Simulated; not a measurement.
SeBr:
Space group Aea2 (No. 41); a = 14.564 Å, b = 6.618 Å, c = 5.142 Å, α = β = γ = 90.00°

```json
[
 {"atom": "Br", "site": "8b", "symmetry": "1", "x": "0.3323", "y": "0.4374", "z": "0.0028"},
 {"atom": "Se", "site": "8b", "symmetry": "1", "x": "0.0507", "y": "0.3712", "z": "0.1846"}
]
```
(The calculation used a cell of 8 atoms; values per cell refer to that cell.)

Relaxed at zero pressure with r²SCAN+D4 in a plane-wave PAW code.

**Question.** The volume is raised by 9 % and shape and atoms relax at that volume. What pressure results, and how do the axes share the change?

**Answer.** -0.6 GPa; a 1.3 %, b 4.2 %, c 3.3 %; the energy rises by 6 meV/atom.

**Question.** The gap sampled on the k-mesh is 1.63 eV before. And after?

**Answer.** 1.80 eV.

**Question.** Give the new structure.

**Answer.** 
Space group Aea2 (No. 41); a = 14.7532 Å, b = 6.8943 Å, c = 5.3108 Å, α = β = γ = 90.00°

```json
[
 {"atom": "Br", "site": "8b", "symmetry": "1", "x": "0.1650", "y": "0.4419", "z": "0.4977"},
 {"atom": "Se", "site": "8b", "symmetry": "1", "x": "0.0500", "y": "0.3773", "z": "0.1897"}
]
```

The phase is kept; no other phase was compared at this pressure.

The workflow started from an entry of the Crystallography Open Database (COD), which files this formula under 2 space groups. Whether it is the stable phase at ambient conditions was not checked. The r²SCAN+D4 relaxation kept the symmetry of its start; whether a distortion lowers the energy is not shown. Spin–orbit coupling is left out wherever it is not named.

Potentials: the later of the program's two PAW sets.
